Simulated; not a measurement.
## PmIn3: computed property card

PmIn3:
```xyz
4
Lattice="4.6950 0.0000 0.0000 0.0000 4.6950 0.0000 0.0000 0.0000 4.6950" Properties=species:S:1:pos:R:3 pbc="T T T"
Pm     0.0000     0.0000     0.0000
In     0.0000     2.3475     2.3475
In     2.3475     0.0000     2.3475
In     2.3475     2.3475     0.0000
```
The run started spin-polarised and ended ferromagnetic.

Space group Pm-3m (No. 221), Cu3Au type; conventional cell a = b = c = 4.695 Å, α = β = γ = 90.00°.

Method: plane-wave PAW r²SCAN. The cell and atoms are relaxed at this level. Other levels are named where they apply.

### Cell and energy

| Quantity | Result |
|---|---|
| Volume per atom | 25.87 Å³ |
| Density | 7.85 g/cm³ |

### Electronic structure

| Property | Value |
|---|---|
| Electronic character | metallic (no gap) |
| Density of states at the Fermi level | 0.70 states/eV per atom (mean over ±0.08 eV) |

### Magnetism

| Item | Result |
|---|---|
| Magnetic order | ferromagnetic |
| Net moment | 1.12 μB per atom |

### Mechanics

| Item | Value |
|---|---|
| Bulk modulus (Birch–Murnaghan fit) | 53.4 GPa |
| Pressure derivative B′ | 4.8 |

The workflow started from a Materials Project entry (that database holds measured and hypothetical structures alike); the Crystallography Open Database copy checked does not list it. With Pm and In taken as one species the cell has the higher symmetry Fm-3m, as in every ordered Cu3Au-type compound. Its standing as an ambient phase is unchecked. The cell keeps a stress of up to 0.2 GPa. The cell was relaxed with r²SCAN under the symmetry of its start; its stability against distortions is not shown here. Magnetic state: ferromagnetic, the only order run, not a proven ground state. The cell computed holds one magnetic atom, so no antiferromagnetic order was within reach. Caveat: open 4f shells can settle in a state that is not the lowest. Other orbital occupations within this spin state were not tried. No Hubbard U is applied. Scalar-relativistic: spin–orbit coupling is off unless named, which matters more the heavier the elements.

Potentials: the later of the program's two PAW sets.
